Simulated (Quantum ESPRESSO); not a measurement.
**Electric field gradients in LiHS**

```
LiHS
1.0
    6.10113     0.00000     0.00000
    0.00000     3.92342     0.00000
    0.00000     0.00000     7.83277
Li H S
4 4 4
Direct
  0.24984   0.49683   0.24852
  0.75016   0.50317   0.74852
  0.75016   0.49683   0.24852
  0.24984   0.50317   0.74852
  0.00000   0.01052   0.93413
  0.00000   0.98948   0.43413
  0.50000   0.87503   0.49904
  0.50000   0.12497   0.99904
  0.00000   0.00315   0.76280
  0.00000   0.99685   0.26280
  0.50000   0.53297   0.49959
  0.50000   0.46703   0.99959
```
The cell comes from the Materials Project (a computed structure). It is LiHS in Pmc2₁; whether this form has been observed was not checked. Stability against distortions was not tested. Forces on the atoms reach 0.24 eV/Å at this level.

Principal values are ordered |Vxx| ≤ |Vyy| ≤ |Vzz|, η = (Vxx − Vyy)/Vzz, and C_Q = eQVzz/h is given by its size. Cores are frozen. Against all-electron runs on small test molecules, this scheme's |Vzz| missed by −3 to +1 % on H, −3 % on S.

Quadrupole moments taken as inputs (sizes, barn, from the tables of PySCF and pymatgen): ⁷Li 0.0401, ²H 0.00286, ³³S 0.0678.

What do the calculations give at each independent site (field gradients by the PAW reconstruction of the field gradient on a scalar-relativistic PBE ground state (a modified build of Quantum ESPRESSO, JTH datasets), 30 Ha, k-mesh 4×6×3 through Γ)?


```json
[
 {"site": "Li (atoms 1, 2, 3, 4)", "site symmetry": "1", "Vzz (a.u.)": "under 0.02", "η_Q": "–", "∣C_Q∣ (MHz)": "under 0.19 (⁷Li)"},
 {"site": "H1 (atoms 5, 6)", "site symmetry": "m", "Vzz (a.u.)": "0.231", "η_Q": "0.02", "∣C_Q∣ (MHz)": "0.16 (²H)"},
 {"site": "H2 (atoms 7, 8)", "site symmetry": "m", "Vzz (a.u.)": "0.232", "η_Q": "0.02", "∣C_Q∣ (MHz)": "0.16 (²H)"},
 {"site": "S1 (atoms 9, 10)", "site symmetry": "m", "Vzz (a.u.)": "1.708", "η_Q": "0.13", "∣C_Q∣ (MHz)": "27.2 (³³S)"},
 {"site": "S2 (atoms 11, 12)", "site symmetry": "m", "Vzz (a.u.)": "1.709", "η_Q": "0.12", "∣C_Q∣ (MHz)": "27.2 (³³S)"}
]
```
